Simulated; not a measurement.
Input file for the program:

Input:
```yaml
crystal:
  lattice:
    - [4.8529725671, 2.7423160099, 0.0]
    - [-4.8529725671, 2.7423160099, 0.0]
    - [-3.0718047343, 0.0, 4.7332383923]
  atoms:
    - { symbol: Al, position: [0.1589824827, 0.9937228823, 0.5173192603] }
    - { symbol: Al, position: [0.0062771177, 0.8410175173, 0.0173192603] }
    - { symbol: Al, position: [0.8000946416, 0.3125829457, 0.4926076601] }
    - { symbol: Al, position: [0.6874170543, 0.1999053584, 0.9926076601] }
    - { symbol: O, position: [0.3054744633, 0.9795686295, 0.8850468839] }
    - { symbol: O, position: [0.0204313705, 0.6945255367, 0.3850468839] }
    - { symbol: O, position: [0.8768743103, 0.1315459715, 0.8641488132] }
    - { symbol: O, position: [0.8684540285, 0.1231256897, 0.3641488132] }
    - { symbol: O, position: [0.7593712907, 0.5663967597, 0.8659173825] }
    - { symbol: O, position: [0.4336032403, 0.2406287093, 0.3659173825] }
kpoints:
  mp_grid: { grid: [6, 6, 6] }
hamiltonian:
  xc: r2scan
  pseudopotentials: { paw: { folder: ./paw }, kind: paw }
scf:
  occupations: { method: gaussian, width: 0.01 }
relax:
  f_tol: 0.002
  max_steps: 60
  cell: { stress_tol: 0.015 }
output: { eigenvalues: true }
```

Output (shortened):

```
Pseudopotential: Al, paw, valence charge 3
Pseudopotential: O, paw, valence charge 6
Functional definition: r2SCAN
Crystal: 10 atoms, lattice volume = 125.984 Å³
Basis set: ecut = 500 eV, 3207 PW (Γ), exchange–correlation on 180×180×180 points (64 copies of the dense FFT grid, shifted against one another)
Bands: 34, of which v1, the nominal top of the filled ones, is band 24 counted from 1 (23 counted from 0)
Symmetry: 2 space group operations
Space group: Cc (ITA 9), of the structure as read, at distance tolerance 5.0e-5 Å
k-points: 68 of 216 (time reversal used)
SCF iter   1: F=—  HF=-5593.434371 eV  |F-HF|=—  |Δ(HF+E_count)|=         —  Δρ=1.24e-1  dr2=2.04e1  dr2_τ=2.01e0  ethr=3.10e-3  ⟨swp⟩=6.1  Hψ=11029  notcnv=0  defer=12
preconditioner: auto → Resta (q_TF=auto, 2.323 Å⁻¹)
SCF iter   2: F=—  HF=-5588.678135 eV  |F-HF|=—  |Δ(HF+E_count)|=    4.76e0  Δρ=4.49e-2  dr2=1.33e0  dr2_τ=4.61e-1  ethr=3.10e-3  ⟨swp⟩=3.9  Hψ=6036  notcnv=0  defer=231
SCF iter   3: F=—  HF=-5589.106594 eV  |F-HF|=—  |Δ(HF+E_count)|=   4.28e-1  Δρ=2.20e-2  dr2=4.26e-1  dr2_τ=2.89e-2  ethr=2.78e-3  ⟨swp⟩=2.0  Hψ=3205  notcnv=0  defer=234
SCF iter   4: F=—  HF=-5589.126856 eV  |F-HF|=—  |Δ(HF+E_count)|=   2.03e-2  Δρ=4.10e-3  dr2=1.63e-2  dr2_τ=2.10e-3  ethr=8.87e-4  ⟨swp⟩=3.3  Hψ=3964  notcnv=0  defer=234
SCF iter   5: F=—  HF=-5589.125292 eV  |F-HF|=—  |Δ(HF+E_count)|=   1.56e-3  Δρ=1.37e-3  dr2=1.93e-3  dr2_τ=2.16e-4  ethr=3.40e-5  ⟨swp⟩=2.1  Hψ=4239  notcnv=0  defer=233
SCF iter   6: F=—  HF=-5589.126078 eV  |F-HF|=—  |Δ(HF+E_count)|=   7.86e-4  Δρ=2.95e-4  dr2=1.70e-4  dr2_τ=9.88e-6  ethr=4.01e-6  ⟨swp⟩=2.5  Hψ=4357  notcnv=0  defer=235
SCF iter   7: F=—  HF=-5589.126195 eV  |F-HF|=—  |Δ(HF+E_count)|=   1.17e-4  Δρ=1.72e-4  dr2=2.79e-5  dr2_τ=3.08e-6  ethr=3.54e-7  ⟨swp⟩=2.0  Hψ=3999  notcnv=0  defer=235
SCF iter   8: F=—  HF=-5589.126276 eV  |F-HF|=—  |Δ(HF+E_count)|=   8.13e-5  Δρ=3.45e-5  dr2=1.17e-6  dr2_τ=1.54e-7  ethr=5.81e-8  ⟨swp⟩=2.0  Hψ=3323  notcnv=0  defer=235
SCF iter   9: F=-5589.126278 eV  HF=-5589.126278 eV  |F-HF|=4.21e-8  |Δ(HF+E_count)|=   1.27e-6  Δρ=5.53e-6  dr2=3.29e-8  dr2_τ=2.25e-9  ethr=2.08e-10  ⟨swp⟩=11.6  Hψ=12413  notcnv=0
SCF 1 converged in 9 iterations: F = -5589.126278 eV  dr2 = 3.29e-8
relax step   1: F+E_penalty+E_count = -5589.12627766 eV  Δ(F+E_penalty+E_count) = +0.000e0 eV  max|allowed force component| = 3.770e-3 eV/Å  Δτ_max = 0.0000 Å  P = -0.016 GPa  Ω = 125.984 Å³  (9 SCF iters, dr2 threshold 1.00e-7 eV, accepted)
Crystal: 10 atoms, lattice volume = 125.976 Å³
iter 1 solved again at ethr=1.27e-9 eV; its pass at ethr=3.10e-3 eV (dr2=6.08e-7 eV) is discarded
SCF iter   1: F=—  HF=-5589.126285 eV  |F-HF|=—  |Δ(HF+E_count)|=         —  Δρ=2.33e-5  dr2=6.37e-7  dr2_τ=3.96e-6  ethr=1.27e-9  ⟨swp⟩=2.0  Hψ=8980  notcnv=0
preconditioner: auto → Resta (q_TF=auto, 2.323 Å⁻¹)
SCF iter   2: F=—  HF=-5589.126285 eV  |F-HF|=—  |Δ(HF+E_count)|=   8.33e-8  Δρ=1.25e-5  dr2=1.82e-7  dr2_τ=9.69e-9  ethr=1.27e-9  ⟨swp⟩=2.0  Hψ=3673  notcnv=0
SCF iter   3: F=—  HF=-5589.126285 eV  |F-HF|=—  |Δ(HF+E_count)|=   5.86e-9  Δρ=5.52e-6  dr2=3.19e-8  dr2_τ=4.59e-9  ethr=3.78e-10  ⟨swp⟩=3.0  Hψ=3852  notcnv=0
SCF iter   4: F=-5589.126285 eV  HF=-5589.126285 eV  |F-HF|=1.08e-9  |Δ(HF+E_count)|=   1.33e-9  Δρ=1.50e-6  dr2=2.39e-9  dr2_τ=1.42e-10  ethr=6.20e-12  ⟨swp⟩=3.1  Hψ=9451  notcnv=0
SCF 2 converged in 4 iterations: F = -5589.126285 eV  dr2 = 2.39e-9
relax step   2: F+E_penalty+E_count = -5589.12628474 eV  Δ(F+E_penalty+E_count) = -7.082e-6 eV  max|allowed force component| = 2.394e-3 eV/Å  Δτ_max = 0.0002 Å  P = -0.008 GPa  Ω = 125.976 Å³  energy of the carried Pulay correction = +3.538e-6 eV  (4 SCF …
Crystal: 10 atoms, lattice volume = 125.966 Å³
iter 1 solved again at ethr=2.75e-9 eV; its pass at ethr=3.10e-3 eV (dr2=1.32e-6 eV) is discarded
SCF iter   1: F=—  HF=-5589.126292 eV  |F-HF|=—  |Δ(HF+E_count)|=         —  Δρ=3.67e-5  dr2=1.39e-6  dr2_τ=1.15e-5  ethr=2.75e-9  ⟨swp⟩=2.0  Hψ=9584  notcnv=0
preconditioner: auto → Resta (q_TF=auto, 2.323 Å⁻¹)
SCF iter   2: F=—  HF=-5589.126292 eV  |F-HF|=—  |Δ(HF+E_count)|=   5.01e-8  Δρ=2.04e-5  dr2=4.53e-7  dr2_τ=2.32e-8  ethr=2.75e-9  ⟨swp⟩=2.2  Hψ=3789  notcnv=0
SCF iter   3: F=—  HF=-5589.126292 eV  |F-HF|=—  |Δ(HF+E_count)|=   4.80e-9  Δρ=8.10e-6  dr2=5.64e-8  dr2_τ=1.00e-8  ethr=9.44e-10  ⟨swp⟩=2.8  Hψ=3858  notcnv=0
SCF iter   4: F=—  HF=-5589.126292 eV  |F-HF|=—  |Δ(HF+E_count)|=  1.00e-10  Δρ=2.39e-6  dr2=4.33e-9  dr2_τ=3.19e-10  ethr=1.17e-10  ⟨swp⟩=2.0  Hψ=3672  notcnv=0
SCF iter   5: F=—  HF=-5589.126292 eV  |F-HF|=—  |Δ(HF+E_count)|=   2.90e-9  Δρ=1.08e-6  dr2=1.19e-9  dr2_τ=1.60e-10  ethr=1.44e-12  ⟨swp⟩=5.3  Hψ=8251  notcnv=0
SCF iter   6: F=-5589.126292 eV  HF=-5589.126292 eV  |F-HF|=3.46e-11  |Δ(HF+E_count)|=  1.36e-10  Δρ=4.39e-7  dr2=1.47e-10  dr2_τ=1.78e-11  ethr=1.44e-12  ⟨swp⟩=4.0  Hψ=7078  notcnv=0
SCF 3 converged in 6 iterations: F = -5589.126292 eV  dr2 = 1.47e-10
relax step   3: F+E_penalty+E_count = -5589.12629162 eV  Δ(F+E_penalty+E_count) = -6.873e-6 eV  max|allowed force component| = 8.386e-4 eV/Å  Δτ_max = 0.0003 Å  P = +0.001 GPa  Ω = 125.966 Å³  energy of the carried Pulay correction = +8.270e-6 eV  (6 SCF …
Crystal: 10 atoms, lattice volume = 125.966 Å³
iter 1 solved again at ethr=2.48e-7 eV; its pass at ethr=3.10e-3 eV (dr2=1.19e-4 eV) is discarded
SCF iter   1: F=—  HF=-5589.126202 eV  |F-HF|=—  |Δ(HF+E_count)|=         —  Δρ=7.42e-7  dr2=2.37e-10  dr2_τ=2.37e-10  ethr=2.48e-7  ⟨swp⟩=3.8  Hψ=18656  notcnv=0
preconditioner: auto → Resta (q_TF=auto, 2.323 Å⁻¹)
SCF iter   2: F=—  HF=-5589.126286 eV  |F-HF|=—  |Δ(HF+E_count)|=   8.39e-5  Δρ=4.77e-7  dr2=1.17e-10  dr2_τ=4.45e-11  ethr=1.00e-12  ⟨swp⟩=3.1  Hψ=5571  notcnv=0
SCF iter   3: F=—  HF=-5589.126286 eV  |F-HF|=—  |Δ(HF+E_count)|=  2.00e-11  Δρ=2.14e-7  dr2=1.53e-11  dr2_τ=6.98e-12  ethr=1.00e-12  ⟨swp⟩=1.0  Hψ=2312  notcnv=0
SCF iter   4: F=-5589.126286 eV  HF=-5589.126286 eV  |F-HF|=0.00e0  |Δ(HF+E_count)|=  2.18e-11  Δρ=5.26e-8  dr2=1.93e-12  dr2_τ=5.73e-13  ethr=1.00e-12  ⟨swp⟩=5.3  Hψ=9061  notcnv=0
SCF 4 converged in 4 iterations: F = -5589.126286 eV  dr2 = 1.93e-12
relax step   4: F+E_penalty+E_count = -5589.12628606 eV  Δ(F+E_penalty+E_count) = +5.557e-6 eV  max|allowed force component| = 8.380e-4 eV/Å  Δτ_max = 0.0000 Å  P = +0.001 GPa  Ω = 125.966 Å³  stress off target by 2.74e-3 GPa  SCF on the basis re-selected at …
basis re-selected at this cell: Δ(F+E_penalty+E_count) = +5.557e-6 eV, ΔP = +0.000 GPa vs the last step
the relaxation is at rest under the 2 symmetry operations that the run kept from its start: a minimum is not shown …
SCF converged after 4 iterations
Stability not checked: this state was not tested for a lower state beside it, because too few of the mixer's solves of this state at the end of the SCF gave a …
Free energy (F): -5589.126286 eV
Harris-Foulkes:  -5589.126286 eV  (|F-HF|=0.00e0)
Internal energy: -5589.126286 eV  (E = F + TS)
E sigma→0 (E₀):  -5589.126286 eV
Fermi energy:    5.185337 eV
--- Per-component energies (eV) ---
  E_band       = -188.882818
  E_kinetic    = 1137.456937
  E_local      = -2848.954200  (includes V_loc(G=0)·N_el)
  E_nonlocal   = 348.759150
  E_hartree    = 1084.252709
  E_xc         = -575.011070
  E_vxc        = -753.423150  (∫ρ·V_xc dr)
  E_paw        = -2892.726488  (= ΣΔE_a)
  E_vpaw       = -288.482619  (= ΣTr[D̂ρ^β])
  E_aug_tail   = 0.001688  (compensation charges beyond the density's cutoff)
  E_vtau       = 47.253912  (kinetic-family band-sum trace: ∫τ·v_τ [+ j·A + Jᵃ·Aᵃ] dr)
  E_ewald      = -1842.472933
  E_core_change = -0.432079  (= ΣΔE_core)
  E_smearing   =  0.000000  (= −TS)
  E_closure    =  0.000000  (closes the sum)
  Σ components = -5589.126286   (vs F -5589.126286, Δ=0.00e0)
  [band-id]    e_kinetic+e_local+e_nonlocal+2·e_hartree+e_vxc+e_vpaw+e_augmentation_tail+e_vtau = -188.882865   (vs E_band -188.882818, Δ=-4.69e-5)
--- Forces (eV/Å), atoms counted from 1 ---
  atom   1  Al    -0.00024705    -0.00083800     0.00070005
  atom   2  Al    -0.00024705     0.00083800     0.00070005
  atom   3  Al     0.00059267    -0.00037656     0.00026500
  atom   4  Al     0.00059267     0.00037656     0.00026500
  atom   5  O      0.00007340    -0.00003642    -0.00016435
  atom   6  O      0.00007340     0.00003642    -0.00016435
  atom   7  O     -0.00030898    -0.00002428    -0.00042992
  atom   8  O     -0.00030898     0.00002428    -0.00042992
  atom   9  O     -0.00010786    -0.00026150    -0.00037088
  atom  10  O     -0.00010786     0.00026150    -0.00037088
  max |Σ_I F_I| component: 4.36e-6 eV/Å
--- Stress (GPa, compression-positive) ---
        0.002550       0.000000      -0.000823
        0.000000       0.002056       0.000000
       -0.000834       0.000000      -0.000778
  P = ⅓ Tr σ = 0.0013 GPa (0.013 kbar)
--- Band table (eV; the first three rows and the last of 68) ---
  k-point 0: bands = ["-16.8168", "-15.8877", "-15.7093", "-15.6805", "-14.0903", "-14.0368", "-3.7218", "-3.5908", "-3.1197", "-1.4650", "-1.3538", "-1.0139", "-0.9142", "-0.5383", "0.0061", "0.2977", "0.9569", "1.0953", "1.1728", "1.2696", "2.0713", …
  k-point 1: bands = ["-16.7556", "-15.9343", "-15.7140", "-15.7058", "-14.0919", "-14.0439", "-3.6411", "-3.4818", "-2.9654", "-1.4901", "-1.4288", "-0.9921", "-0.8872", "-0.5357", "-0.0328", "0.0602", "0.9278", "1.0430", "1.1756", "1.2644", "2.0562", …
  k-point 2: bands = ["-16.5850", "-16.0988", "-15.7324", "-15.7250", "-14.0911", "-14.0615", "-3.4436", "-3.2976", "-2.4797", "-1.5477", "-1.5362", "-1.0355", "-0.9929", "-0.5501", "-0.4238", "-0.0747", "0.8963", "0.9724", "1.1905", "1.2360", "1.9634", …
  k-point 67: bands = ["-16.2981", "-16.2981", "-15.7781", "-15.7781", "-14.0966", "-14.0966", "-3.0870", "-3.0870", "-1.9617", "-1.9617", "-1.5616", "-1.5616", "-0.5611", "-0.5611", "-0.1067", "-0.1067", "0.5117", "0.5117", "0.8044", "0.8044", "2.3749", …
--- Relaxed structure (3 steps of the walk, 3 accepted, 1 SCFs on fresh bases) ---
  F+E_penalty+E_count = -5589.12628606 eV   max|allowed force component| = 8.380e-4 eV/Å   (the final SCF, on the basis selected at the relaxed cell)
  cell:  # Å, volume = 125.9655 Å³
    - [4.852200230901818, 2.7420507912364127, -0.00023730215744079225]
    - [-4.852200230901818, 2.7420507912364127, 0.00023730215744079225]
    - [-3.0715473130410507, 0.0, 4.7339244123086095]
  atoms:
    - { symbol: Al, position: [0.15895103233189553, 0.9936329658992741, 0.5173792005874901] }
    - { symbol: Al, position: [0.006367034100726115, 0.8410489676681048, 0.01737920058749022] }
    - { symbol: Al, position: [0.8000099733301195, 0.3125381593422233, 0.49257244850492776] }
    - { symbol: Al, position: [0.687461840657777, 0.1999900266698808, 0.9925724485049279] }
    - { symbol: O, position: [0.3055038603425882, 0.979566616946375, 0.8850467302193515] }
    - { symbol: O, position: [0.020433383053625215, 0.694496139657412, 0.3850467302193515] }
    - { symbol: O, position: [0.8769466935997178, 0.13161720543281313, 0.8641246296948087] }
    - { symbol: O, position: [0.8683827945671869, 0.12305330640028238, 0.3641246296948087] }
    - { symbol: O, position: [0.7594058203895255, 0.5664824324731603, 0.8659169909934222] }
    - { symbol: O, position: [0.4335175675268398, 0.2405941796104747, 0.365916990993422] }
```

Cost: roughly 6 core-minutes on shared cores.

The start of the workflow was typed in or built on a structure type; neither database checked (COD, Materials Project) lists it. It is not the phase usual at ambient conditions (space group No. 167). Symmetry was held in the r²SCAN relaxation; whether a distortion lowers the energy is not shown.

Potentials: the earlier of the program's two PAW sets. The files were generated under PBE; for other functionals the program regenerates the frozen cores, and for LDA and PBEsol the local potential too.

The program is a plane-wave DFT code.
